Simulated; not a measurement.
Problem. NbO2 in space group I4_1/a (No. 88; Nb on 16f, O on 16f, O on 16f) is relaxed with DFT-PBE with PAW potentials. What lattice parameters of the conventional cell result?

Solution. a = 9.721 Å, c = 6.043 Å.

Problem. Give the free coordinates with the occupied sites.

Solution. In one choice of origin and axes:

```json
[
 {"atom": "Nb", "site": "16f", "symmetry": "1", "x": "0.7433", "y": "0.0118", "z": "0.0988"},
 {"atom": "O", "site": "16f", "symmetry": "1", "x": "0.1083", "y": "0.1351", "z": "0.1412"},
 {"atom": "O", "site": "16f", "symmetry": "1", "x": "0.3487", "y": "0.1033", "z": "0.3652"}
]
```

Problem. Is it a metal or does it have a gap at this level?

Solution. A gap of 0.25 eV, indirect.

The first step of the workflow began from a Materials Project structure, measured or hypothetical; the Crystallography Open Database files this formula in space group No. 88, but the cells were not matched. Its standing as an ambient phase is unchecked. The PBE relaxation kept the symmetry of its start; whether a distortion lowers the energy is not shown. No spin polarisation was allowed. Scalar-relativistic: spin–orbit coupling is off unless named, which matters more the heavier the elements.

Potentials: the later of the program's two PAW sets.
